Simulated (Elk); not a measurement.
**Compton profiles of ScHg (Pm-3m)**

```xyz
2
Lattice="3.4800 0.0000 0.0000 0.0000 3.4800 0.0000 0.0000 0.0000 3.4800" Properties=species:S:1:pos:R:3 pbc="T T T"
Sc    1.7400    1.7400    1.7400
Hg    0.0000    0.0000    0.0000
```

Conventional cell: a = 3.480 Å, b = 3.480 Å, c = 3.480 Å, α = 90.00°, β = 90.00°, γ = 90.00°. Sc (atom 1) has 8 Hg at 3.01 Å as nearest neighbours. Around Hg (atom 2) lie 8 Sc at 3.01 Å.

Unless marked otherwise, the numbers come from LDA, all-electron APW+lo in Elk 11.2.3 with local patches, scalar-relativistic. k mesh 8×8×8, Fermi-Dirac smearing of 0.027 eV, RKmax 7.5. Cell and positions are as listed in the database, not relaxed.

The momentum density of the 29 electrons in bands (cores left out) is summed up to 8 bohr⁻¹ and integrated over planes: J(p) = ∬ ρ(p) d²p⊥, in electrons a cell per bohr⁻¹, impulse approximation, no correlation correction.

What are the directional profiles (Cartesian directions)?

```json
{"p (bohr⁻¹)": "0.00", "J[100]": "10.434", "J[110]": "10.490", "J[111]": "10.635"}
{"p (bohr⁻¹)": "0.25", "J[100]": "10.202", "J[110]": "10.142", "J[111]": "10.094"}
{"p (bohr⁻¹)": "0.50", "J[100]": "8.951", "J[110]": "8.832", "J[111]": "8.893"}
{"p (bohr⁻¹)": "0.75", "J[100]": "7.187", "J[110]": "7.099", "J[111]": "7.055"}
{"p (bohr⁻¹)": "1.00", "J[100]": "5.665", "J[110]": "5.809", "J[111]": "5.816"}
{"p (bohr⁻¹)": "1.25", "J[100]": "4.737", "J[110]": "4.687", "J[111]": "4.756"}
{"p (bohr⁻¹)": "1.50", "J[100]": "3.671", "J[110]": "3.653", "J[111]": "3.665"}
{"p (bohr⁻¹)": "1.75", "J[100]": "2.701", "J[110]": "2.716", "J[111]": "2.621"}
{"p (bohr⁻¹)": "2.00", "J[100]": "1.951", "J[110]": "2.000", "J[111]": "1.969"}
{"p (bohr⁻¹)": "2.25", "J[100]": "1.439", "J[110]": "1.408", "J[111]": "1.454"}
{"p (bohr⁻¹)": "2.50", "J[100]": "0.988", "J[110]": "0.960", "J[111]": "1.009"}
{"p (bohr⁻¹)": "2.75", "J[100]": "0.628", "J[110]": "0.664", "J[111]": "0.638"}
{"p (bohr⁻¹)": "3.00", "J[100]": "0.438", "J[110]": "0.447", "J[111]": "0.431"}
{"p (bohr⁻¹)": "3.25", "J[100]": "0.324", "J[110]": "0.315", "J[111]": "0.319"}
{"p (bohr⁻¹)": "3.50", "J[100]": "0.236", "J[110]": "0.232", "J[111]": "0.237"}
{"p (bohr⁻¹)": "3.75", "J[100]": "0.173", "J[110]": "0.178", "J[111]": "0.182"}
{"p (bohr⁻¹)": "4.00", "J[100]": "0.151", "J[110]": "0.152", "J[111]": "0.147"}
```

How many electrons have |p| along the first direction under 4 bohr⁻¹?

Twice the area under J[100] is 27.29 (the cutoff trims the planes, and the coarse grid in p adds an error of a per cent or so) of 29; the rest lies at higher momentum, in the tails that orthogonality to the cores and any tightly bound shells give, or beyond the cutoff.

Known limits: no spin-orbit coupling on heavy atoms; this read-out of Elk was held against a second program or published values on a few crystals only; momentum cutoff trims the tails of tight shells; anisotropy of a metal carries mesh noise.

Cost: a run of the Elk calculation behind this (2 atoms in its input, one SCF iteration) took 1.8 min of wall time on one thread of Arm Neoverse N1. The command was `OMP_NUM_THREADS=1 elk`. The host was shared with other jobs, which can slow a run.
